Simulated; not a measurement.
# GdYF: balancing the decomposition

The calculation used DFT PBE, scalar-relativistic, plane waves, PAW. All cells share a 420 eV cutoff and Γ-centred k meshes spaced at most about 0.3 Å⁻¹ (about 0.25 or finer for metals, 2π included). Spin is collinear in cells that carry moments; the others ran without spin or lost their moments.

The zero of energy is the elements' standard structures at the same level (F₂ as a molecule); no fitted shifts are applied.

All energies are static (0 K, no zero-point motion). The 4f shell of Gd is treated without a Hubbard U, which places its levels poorly. Another magnetic order may lie lower.

A trial structure of GdYF (reached from: SrGaGe type (P-6m2); relaxed: space group P-6m2 (No. 187), a = 3.916 Å, c = 6.526 Å) has a formation energy of -1.347 eV/atom. At its composition the lowest mixture among the elements and 2 reference phases computed alike (others may be missing) consists of these:

```json
{"phase": "Gd (solid)", "source": "element", "ΔE_f (eV/atom)": "0.000"}
{"phase": "Y (solid)", "source": "element", "ΔE_f (eV/atom)": "0.000"}
{"phase": "YF3 (Pnma)", "source": "COD", "ΔE_f (eV/atom)": "-4.114"}
```

Task: Write the balanced decomposition and find its energy per atom, per formula unit and per mole of formula units.

Result: Balancing Gd, Y and F gives 3 GdYF → 3 Gd + 2 Y + YF3. The left side holds 9 atoms, and the products take 3/9 (Gd), 2/9 (Y) and 4/9 (YF3) of them. The mixture therefore lies at 3/9 × (0.000) + 2/9 × (0.000) + 4/9 × (-4.114) = -1.828 eV/atom. The reaction energy is -1.828 − (-1.347) = -0.481 eV/atom. Times 3 atoms that is -1.443 eV per GdYF, and times 96.485 it is -139 kJ per mole of GdYF. Decomposition is downhill, so the trial structure is unstable against this mixture.
